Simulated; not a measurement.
MgSe:
```
MgSe
1.0
    4.17184     0.00000     0.00000
   -2.08592     3.61292     0.00000
    0.00000     0.00000     6.71487
Mg Se
2 2
Direct
  0.66667   0.33333   0.49778
  0.33333   0.66667   0.99778
  0.66667   0.33333   0.87722
  0.33333   0.66667   0.37722
```

Tensor components refer to the Cartesian frame of this cell.

Problem. Give the proper piezoelectric stress tensor with relaxed ions from plane-wave PAW LDA.

Solution. In C/m², rows x, y, z, Voigt columns; mesh uncertainty up to 0.00.
```
 0.00   0.00   0.00   0.00  -0.16   0.00
 0.00   0.00   0.00  -0.16   0.00   0.00
-0.22  -0.22   0.51   0.00   0.00   0.00
```

The elastic tensor of the same run (GPa):

```
72.9  43.6  37.8   0.0   0.0   0.0
43.6  72.9  37.8   0.0   0.0   0.0
37.8  37.8  72.6   0.0   0.0   0.0
 0.0   0.0   0.0  14.1   0.0   0.0
 0.0   0.0   0.0   0.0  14.1   0.0
 0.0   0.0   0.0   0.0   0.0  14.7
```

Problem. Convert to strain constants d = e·S.

Solution. In pC/N:
```
  0.0    0.0    0.0    0.0  -11.4    0.0
  0.0    0.0    0.0  -11.4    0.0    0.0
 -6.2   -6.2   13.5    0.0    0.0    0.0
```

Space group P6_3mc (wurtzite). The workflow started from a Materials Project entry (that database holds measured and hypothetical structures alike); the Crystallography Open Database copy checked does not list it. COD files the formula under space group No. 225. Its standing as an ambient phase is unchecked. The LDA relaxation kept the symmetry of its start; its stability against distortions is not shown here. Signs of piezoelectric constants follow the polarity of the cell as given.

Potentials: the earlier of the program's two PAW sets. The files were generated under PBE; for other functionals the program regenerates the frozen cores, and for LDA and PBEsol the local potential too.
